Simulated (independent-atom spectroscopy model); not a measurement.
# X-ray reflectivity of InSb / NbN / Au / InP

Model calculation of the specular X-ray reflectivity by Parratt recursion with Névot-Croce roughness and Henke factors; no beam divergence or background; θ is the grazing angle of incidence, not 2θ. Photon energy 10000 eV; layers from the top.

```tsv
layer	density (g/cm³)	thickness (nm)	roughness of its top (nm)
InSb	5.4	7.83	0.24
NbN	7.67	42.3	0.42
Au	18.34	54.9	0.6
InP	4.81	substrate	0.71
```

(θ (°), log₁₀ R): (0.060, -0.01), (0.070, -0.02), (0.080, -0.02), (0.090, -0.02), (0.100, -0.03), (0.110, -0.03), (0.120, -0.03), (0.130, -0.04), (0.140, -0.04), (0.150, -0.04), (0.160, -0.05), (0.170, -0.05), (0.180, -0.06), (0.190, -0.06), (0.200, -0.07), (0.210, -0.08), (0.220, -0.09), (0.230, -0.10), (0.240, -0.11), (0.250, -0.12), (0.260, -0.14), (0.270, -0.17), (0.280, -0.21), (0.290, -0.28), (0.300, -0.45), (0.310, -1.25), (0.320, -1.02), (0.330, -1.18), (0.340, -0.93), (0.350, -1.01), (0.360, -0.83), (0.370, -0.61), (0.380, -0.70), (0.390, -0.96), (0.400, -0.75), (0.410, -0.57), (0.420, -0.65), (0.430, -1.07), (0.440, -1.33), (0.450, -1.02), (0.460, -0.93), (0.470, -1.12), (0.480, -1.54), (0.490, -2.60), (0.500, -1.81), (0.510, -1.43), (0.520, -1.28), (0.530, -1.54), (0.540, -2.03), (0.550, -3.03)

The reflectivity stays below one half from 0.3° on. Away from its ends the grid shows 6 minima deeper than 0.02 in log₁₀ R, and log₁₀ R is -3.0 at 0.55°. Above the critical angle this step would barely resolve the fastest fringes.
